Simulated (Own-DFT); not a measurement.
# Response to strain: 2H SiC, 72 atoms (C36Si36)

Calculated results; nothing here was measured. The program, named Own-DFT, is a retired in-house plane-wave density functional code that no person has reviewed. Each row is one single-point run on a periodic cell that was not relaxed, without spin or spin-orbit coupling.

Settings of every run: PBE; PseudoDojo norm-conserving scalar-relativistic files; cutoff 42 hartree; 4 x 4 x 3 k mesh centred on Gamma; Fermi-Dirac smearing of 0.1 eV.

Known limits: forces on such cells passed a denser k mesh, each cell not checked; stress not checked against mesh or cutoff.

Unstrained cell vectors in Å: (9.248, 0.000, 0.000); (-4.624, 8.009, 0.000); (0.000, 0.000, 10.068). The unstrained cell has measured lattice constants (interpolated for alloys), not those of this functional. That, the random moves and any unrelaxed bonds set the pressure at no strain. Each run strains this cell uniformly, with the atoms carried along. Every atom was also moved at random, by a Gaussian of width 0.05 Å on each axis. Strain is the symmetric tensor, in per cent. Stress is positive in tension, and the pressure is minus a third of its trace.

```
run  e_xx (%)  e_yy (%)  e_zz (%)  e_yz (%)  e_xz (%)  e_xy (%)  s_xx (GPa)  s_yy (GPa)  s_zz (GPa)  s_yz (GPa)  s_xz (GPa)  s_xy (GPa)  P (GPa)  E (meV/atom)
  1     -0.66     -1.55     -1.37     -1.90      1.90      1.11      -11.56      -15.39      -18.64       -7.13        5.95        4.80    15.20          88.2
  2     -1.76      0.12     -1.20     -1.17     -0.50      0.05      -14.03       -5.37      -18.48       -3.59       -0.73       -0.36    12.63          48.2
  3      0.19     -0.18     -1.74     -0.08      1.32     -1.98       -4.77       -7.32      -18.74       -0.31        4.42       -9.56    10.27          50.3
  4      1.80     -0.45     -1.95      0.17      1.20     -0.50        5.83       -7.14      -20.30        0.93        3.55       -2.53     7.20          27.5
  5      1.29      0.14      1.29     -0.47     -0.88      0.69        2.57       -1.82        0.24       -2.23       -1.90        4.55    -0.33          13.1
  6      0.91     -0.10      0.17      1.86      0.51      0.46       -0.37       -2.88       -5.09        5.97        1.18        1.63     2.78           3.1
  7      1.69      1.71     -1.70     -0.41      1.91      1.79        5.91        5.39      -18.04       -1.54        5.37        7.30     2.25          39.8
  8      1.31     -0.69      1.51     -0.48     -0.84      1.42        2.50       -5.67        2.01       -1.10       -2.65        5.71     0.39           0.0
  9     -1.55      0.61     -0.31      0.75      1.76      1.51      -11.30       -1.48      -12.68        2.72        4.97        5.84     8.49          42.7
 10     -0.60     -0.05     -0.83      1.98      0.47      0.43      -10.14       -4.45      -11.80        6.45        1.92        2.76     8.80          24.3
 11      0.27      1.07     -1.15     -0.67     -0.32      1.61       -2.49       -0.76      -11.99       -2.81       -1.13        7.49     5.08          24.8
 12      0.50     -1.72     -1.45      0.78      0.15     -0.27       -3.78      -15.21      -15.25        2.71       -0.02       -1.20    11.41          16.4
 13     -0.25     -0.58     -1.74      1.44      1.86     -0.67       -7.66       -7.84      -20.86        5.29        7.81       -3.65    12.12          47.5
 14      1.38      1.83      1.91      1.31      0.73      1.34        3.80        5.57        5.41        4.31        1.86        6.90    -4.93          26.7
 15      0.79     -1.56     -0.90     -1.79      0.44     -0.82       -0.72      -14.07      -13.37       -5.08        1.43       -4.98     9.39          31.3
 16      0.74      0.42     -1.01     -0.79      0.03      1.83        0.19       -2.09      -12.87       -2.70        0.03        8.58     4.92          12.7
 17      0.09     -1.67     -1.03      1.39     -0.61     -1.07           ?           ?           ?           ?           ?           ?        ?             ?
```

E is the free energy for each atom above the lowest run shown.

## Worked fit

Each stress component was fitted by least squares to a constant and the strains of the runs shown, as fractions, with shears doubled. Shear strains stay in the fit of a normal stress only where such slopes are resolved. The slopes, in GPa:

```
stress,at no strain,per e_xx,per e_yy,per e_zz,scatter
s_xx,-4.9,564 ± 27,90 ± 28,5 ± 24,1.09
s_yy,-4.4,47 ± 29,545 ± 30,67 ± 26,1.17
s_zz,-8.2,97 ± 39,21 ± 40,625 ± 35,1.56
```

Each shear stress against twice its own strain: yz 167 ± 6, xz 150 ± 12, xy 230 ± 12 GPa. These are stiffnesses along x, y and z of the frame in which the cell vectors are given, which need not be the crystal's axes. The atoms are held to the strained lattice; where symmetry lets them move under strain, relaxing them would lower some slopes. The table should be nearly symmetric about its diagonal, and what it lacks of that shows the noise. A ninth of its sum, 229 ± 6 GPa, estimates the bulk modulus near the mean pressure of these runs, 6.6 GPa, so it lies above the value at zero pressure.

## Withheld run

Question: what normal stresses and pressure should run 17 give?

The fit gives s_xx = -6.0, s_yy = -14.2, s_zz = -14.8 and P = 11.7 GPa. The calculation gave -5.15, -14.60, -16.69 and P = 12.15 GPa.
